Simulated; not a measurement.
According to PBE in a plane-wave PAW code, BaCd2P2 in the trigonal phase (P-3m1; Ba on 1a, Cd on 2d, P on 2d) relaxes to a = 4.446 Å, c = 7.600 Å. Against the elements it lies at -0.63 eV/atom, with no fitted shifts.

It is gapped at this level: 0.75 eV (smallest direct gap 0.76 eV). The valence maximum lies at Γ and the conduction minimum at A.

The first step of the workflow began from a Materials Project structure, measured or hypothetical; the Crystallography Open Database copy checked does not list it. Its standing as an ambient phase is unchecked. The cell was relaxed with PBE under the symmetry of its start; whether a distortion lowers the energy is not shown. The references are the lowest solids computed at this level, not always the standard phases. Scalar-relativistic: spin–orbit coupling is off unless named, which matters more the heavier the elements.

Potentials: the later of the program's two PAW sets.
